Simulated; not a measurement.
LaSe:
```yaml
crystal:
  lattice:
    - [0.00000, 3.05271, 3.05271]
    - [3.05271, 0.00000, 3.05271]
    - [3.05271, 3.05271, 0.00000]
  atoms:
    - { symbol: La, position: [0.00000, 0.00000, 0.00000] }
    - { symbol: Se, position: [0.50000, 0.50000, 0.50000] }
```

Relaxed with PBE. Special points in fractions of this cell's reciprocal vectors: Γ (0.000, 0.000, 0.000); X (0.500, 0.000, 0.500); U (0.625, 0.250, 0.625); K (0.375, 0.375, 0.750); L (0.500, 0.500, 0.500); W (0.500, 0.250, 0.750).

**Question.** List the band energies nearest the Fermi level at these points for the unnamed program at the PBE level (PAW).

**Answer.** In eV from the Fermi level; about four levels below and three above (degenerate sets whole), none deeper than 8.9 eV; points with the same levels are listed once.

```tsv
k	below	above
Γ	-2.97 -2.97 -2.97	0.11 0.11 0.11
X	-3.78 -3.17 -3.17 -1.74	1.34 1.35 1.45 1.45
U	-4.32 -3.82 -3.81 -0.46	1.19 1.27 1.41
L	-5.59 -4.45 -4.45	0.88 1.22 1.22
W	-4.49 -3.75 -3.75	0.41 0.41 1.40 1.40
```

Space group Fm-3m (rock salt). The workflow started from a Materials Project entry (that database holds measured and hypothetical structures alike); the Crystallography Open Database files this formula in space group No. 225, but the cells were not matched. Whether it is the stable phase at ambient conditions was not checked. Symmetry was held in the PBE relaxation; whether a distortion lowers the energy is not shown. With an odd number of electrons in the cell and no spin polarisation, the count alone makes it a metal. Scalar-relativistic: spin–orbit coupling is off unless named, which matters more the heavier the elements.

Potentials: the earlier of the program's two PAW sets.
